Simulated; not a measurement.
Consider the following.

KF:
```yaml
crystal:
  lattice:
    - [3.17648, 0.00000, 0.00000]
    - [0.00000, 3.17648, 0.00000]
    - [0.00000, 0.00000, 3.17648]
  atoms:
    - { symbol: K, position: [0.00000, 0.00000, 0.00000] }
    - { symbol: F, position: [0.50000, 0.50000, 0.50000] }
```

This is the PBEsol-relaxed structure.

Task: All from plane-wave PAW PBEsol, unless another level is named. Predict the band gap.

Result: 6.65 eV (indirect).

Task: Give the hole effective mass.

Result: 1.1, 7.7, 7.7 mₑ (principal values).

Task: Give the HSE06 gap on the PBEsol cell.

Result: 8.94 eV.

Task: Next, the weight of the valence-edge state by species (Voronoi cells)?

Result: F 99 %.

Space group Pm-3m (CsCl type). The workflow started from a Materials Project entry (that database holds measured and hypothetical structures alike); the Crystallography Open Database copy checked does not list it. It is not the phase usual at ambient conditions (space group No. 225). Symmetry was held in the PBEsol relaxation; whether a distortion lowers the energy is not shown.

Potentials: the later of the program's two PAW sets.
